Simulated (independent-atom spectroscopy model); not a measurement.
Simulated: specular X-ray reflectivity by Parratt recursion with Névot-Croce roughness and Henke factors; no beam divergence or background; θ is the grazing angle of incidence, not 2θ. Photon energy 6930.3 eV (λ = 1.7890 Å).

Q: A film of SiO₂ lies on Al₂O₃ (density 3.95 g/cm³, roughness 0.89 nm). What thickness, density and surface roughness give this curve?

```csv
θ (°),log₁₀ R
0.08,-0.01
0.11,-0.01
0.14,-0.01
0.17,-0.01
0.2,-0.02
0.23,-0.04
0.26,-0.65
0.29,-0.11
0.32,-0.23
0.35,-0.63
0.38,-1.87
0.41,-1.53
0.44,-1.43
0.47,-2.19
0.5,-2.60
0.53,-1.93
0.56,-2.17
0.59,-3.79
0.62,-2.63
0.65,-2.36
0.68,-2.78
0.71,-4.41
0.74,-2.86
0.77,-2.75
0.8,-3.31
0.83,-4.08
0.86,-3.12
0.89,-3.10
0.92,-3.75
0.95,-4.09
0.98,-3.38
1.01,-3.42
1.04,-4.11
1.07,-4.20
1.1,-3.64
1.13,-3.71
1.16,-4.39
1.19,-4.35
1.22,-3.88
1.25,-3.98
1.28,-4.62
1.31,-4.51
1.34,-4.11
1.37,-4.22
1.4,-4.80
1.43,-4.67
1.46,-4.34
1.49,-4.45
1.52,-4.95
1.55,-4.83
1.58,-4.55
1.61,-4.67
1.64,-5.09
1.67,-4.99
1.7,-4.76
1.73,-4.87
1.76,-5.23
1.79,-5.15
1.82,-4.96
1.85,-5.07
```

A: The curve was made with thickness 42.4 nm, density 2.03 g/cm³ and roughness 0.44 nm. In a fit the fringe spacing fixes the thickness, the fringe contrast the density (the film is lighter than the substrate, whose critical angle can dominate), and the decay at high angle the roughness. Three successive clear minima on this grid, from 1.52° to 1.76°, give λ/(2Δsin θ) ≈ 43 nm without a refraction correction.
